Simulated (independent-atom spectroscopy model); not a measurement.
Angle-resolved photoemission from 25 nm Si₃N₄ on Al₂O₃

Simulated: angle-resolved photoelectron peak ratio of a uniform film on a substrate, with effective attenuation lengths from TPP-2M inelastic mean free paths (nominal band gaps) corrected for elastic scattering by the single-scattering albedo, Dirac-Hartree-Slater cross sections, magic-angle geometry in the dipole approximation. Angles are from the surface normal. Film Si₃N₄ (2.86 g/cm³) on Al₂O₃ (3.95 g/cm³), photon energy 5414.7 eV, peaks Si 1s (film) and Al 1s (substrate).

Attenuation lengths: 6.52 nm for the film peak in the film, 6.96 nm for the substrate peak in the film and 6.94 nm in the substrate.

The ratio is R = R∞·[1 − exp(−d/(L_f cos θ))]/exp(−d/(L_s cos θ)), with L_f and L_s the first two lengths and R∞ = 0.9765 the ratio of the bulk signals, which holds the third.

```csv
emission angle (°),film/substrate ratio
0,34.7
10,36.7
20,43.9
30,61.1
40,106
45,156
50,261
```
